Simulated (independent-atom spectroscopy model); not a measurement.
Nd₂Mn₃FeSi₄: ion backscattering

Material: Nd₂Mn₃FeSi₄, density 6.309 g/cm³ (from a DFT-relaxed cell). Simulated ion backscattering from a thin film (Rutherford cross sections with L'Ecuyer screening, mean atomic weights, no energy loss or resonances); ideal resolution, and atoms about as light as the ion give no peak.

Conditions: 1 MeV ⁴He ions, scattering angle 160°.

```tsv
energy (keV)	assignment	relative intensity	kinematic factor	cross section (b/sr)
573	Si	10.7	0.5731	1.04
753	Mn	26.2	0.7534	3.38
757	Fe	9.5	0.7569	3.66
898	Nd	100.0	0.8979	19.3
```
